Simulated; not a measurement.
KNbO3 (cubic perovskite)

```xyz
5
Lattice="4.0266 0.0000 0.0000 0.0000 4.0266 0.0000 0.0000 0.0000 4.0266" Properties=species:S:1:pos:R:3 pbc="T T T"
K      0.0000     0.0000     0.0000
Nb     2.0133     2.0133     2.0133
O      0.0000     2.0133     2.0133
O      2.0133     2.0133     0.0000
O      2.0133     0.0000     2.0133
```

In each cell atom 1 (K, nearest neighbour O at 2.847 Å; its periodic images, 4.0 Å or more away, move with it) moves by s·(0.000, 0.000, 1.000) (along Cartesian z), the rest being held.

Calculation: PBE (plane waves to 420 eV, PAW, scalar-relativistic). k mesh 7×7×7 (Γ-centred), Fermi-Dirac smearing 0.05 eV. Energies are smeared free energies. KNbO3 is run without spin polarisation. KNbO3 was relaxed with its symmetry unable to fall. The PAW data are the program's earlier set. This is a high-temperature form of KNbO3. The zero of ΔE is the undisplaced structure.

```tsv
s (Å)	ΔE (meV/cell)
-0.570	withheld
-0.456	399
-0.342	219
-0.228	96
-0.114	24
0.000	0
0.114	24
0.228	96
0.342	219
0.456	399
0.570	withheld
```

Problem. Fit an even polynomial form (powers 2, 4) to the given rows and predict ΔE at s = 0.570.

Solution. Least squares on the 9 given rows: ΔE = (1817)·s² + (486.4)·s⁴, in meV/cell with s in Å; root-mean-square residual 0.2 meV/cell. At 0.570 the fit gives 642 meV/cell; the calculation gives 640 meV/cell, so the extrapolation is off by 2 (+0.3 %). The quadratic term alone would give 590 meV/cell.

(For displaced atoms, the force is minus the slope of the energy, and its curvature is a force constant, which sets phonon frequencies.)
